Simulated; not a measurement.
Property card for Pd

Pd:
```
Pd
1.0
    2.70854     0.00000     0.00000
   -1.35427     2.34567     0.00000
    0.00000     0.00000     8.92386
Pd
4
Direct
  0.00000   0.00000   0.00000
  0.00000   0.00000   0.50000
  0.33333   0.66667   0.25000
  0.66667   0.33333   0.75000
```

Space group P6_3/mmc (No. 194), dhcp (α-La type); conventional cell a = b = 2.7085 Å, c = 8.9239 Å, α = β = 90.00°, γ = 120.00°.

Method: LDA in a plane-wave PAW code. Structure relaxed to zero pressure with the same functional. Other levels are named where they apply.

### Cell and energy

```json
{
  "volume_per_atom": "14.17 Å³",
  "density": "12.47 g/cm³"
}
```

### Electronic structure

```json
{
  "electronic_character": "metallic (no gap)",
  "Density of states at the Fermi level": "2.5 states/eV per atom (mean over ±0.08 eV)"
}
```

### Magnetism

```json
{
  "magnetic_order": "non-magnetic (starting moments vanished)"
}
```

### Mechanics

```json
{
  "Bulk modulus (Birch–Murnaghan fit)": "226 GPa",
  "Pressure derivative B′": "5.4",
  "Elastic constants (relaxed ions, GPa)": "C11 = 314, C12 = 202, C13 = 165, C33 = 345, C44 = 47.5",
  "mechanical_stability": "stable (all eigenvalues of C positive)",
  "hill_bulk_and_shear_moduli": "226 and 58.1 GPa",
  "Young's modulus": "160 GPa",
  "Poisson's ratio": "0.38",
  "debye_temperature_from_the_elastic_constants": "300 K"
}
```

The workflow started from a Materials Project entry (that database holds measured and hypothetical structures alike); the Crystallography Open Database copy checked does not list it. It is not the phase usual at ambient conditions (space group No. 225). The LDA relaxation kept the symmetry of its start; whether a distortion lowers the energy is not shown. The workflow began spin-polarised and lost its moments. As this level gives no gap, shear constants depend on the k-mesh and smearing (Fermi–Dirac, 0.1 eV here). Axis ratios of metals converge slowly with the k-mesh, so a and c are less sure than the volume. On the denser mesh and wider smearing of the elastic run this cell carries a stress of 0.5 GPa. Spin–orbit coupling is left out wherever it is not named.

Potentials: the later of the program's two PAW sets.
